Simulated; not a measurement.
An elastic tensor (GPa, Voigt order, standard axes) from DFT-PBEsol with PAW potentials:

|  | 1 | 2 | 3 | 4 | 5 | 6 |
|---|---|---|---|---|---|---|
| 1 | 50.0 | 37.4 | 37.4 | 0.0 | 0.0 | 0.0 |
| 2 | 37.4 | 50.0 | 37.4 | 0.0 | 0.0 | 0.0 |
| 3 | 37.4 | 37.4 | 50.0 | 0.0 | 0.0 | 0.0 |
| 4 | 0.0 | 0.0 | 0.0 | 18.7 | 0.0 | 0.0 |
| 5 | 0.0 | 0.0 | 0.0 | 0.0 | 18.7 | 0.0 |
| 6 | 0.0 | 0.0 | 0.0 | 0.0 | 0.0 | 18.7 |

Task: Which of these materials gives this?
A) LuBPd3, cubic perovskite
B) TaN, rock salt
C) Mg2Sn, cubic Laves (MgCu2 type)
D) ScF3, ReO3 type

Result: C, Mg2Sn, cubic Laves (MgCu2 type)

Space group Fd-3m (cubic Laves (MgCu2 type)). The workflow started from an entry of the Crystallography Open Database (COD), which files this formula under 2 space groups. Its standing as an ambient phase is unchecked. Symmetry was held in the PBEsol relaxation; whether a distortion lowers the energy is not shown. The volume moved by 81 % from the start of the relaxation. As this level gives no gap, shear constants depend on the k-mesh and smearing (Fermi–Dirac, 0.1 eV here). Scalar-relativistic: spin–orbit coupling is off unless named, which matters more the heavier the elements.

Potentials: the later of the program's two PAW sets.
